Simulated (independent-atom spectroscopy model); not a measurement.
## SrCo₂As₂: neutron scattering length density

Material: SrCo₂As₂, density 6.502 g/cm³ (from a DFT-relaxed cell). Computed from tabulated neutron scattering lengths and cross sections; absorption goes as the wavelength, and magnetic scattering is left out.

Wavelength 1.798 Å.

| Item | Value |
| --- | --- |
| Scattering length density | 2.77 × 10⁻⁶ Å⁻² |
| Critical q | 0.0118 Å⁻¹ |
| Absorption coefficient | 0.933 cm⁻¹ |
| Incoherent coefficient | 0.108 cm⁻¹ |
| N × coherent cross section (no crystal structure) | 0.205 cm⁻¹ |
| 1/e length, absorption and incoherent | 9.61 mm |
| X-ray scattering length density at Cu Kα (rₑNΣf₁, Henke) | 46.9 × 10⁻⁶ Å⁻² |
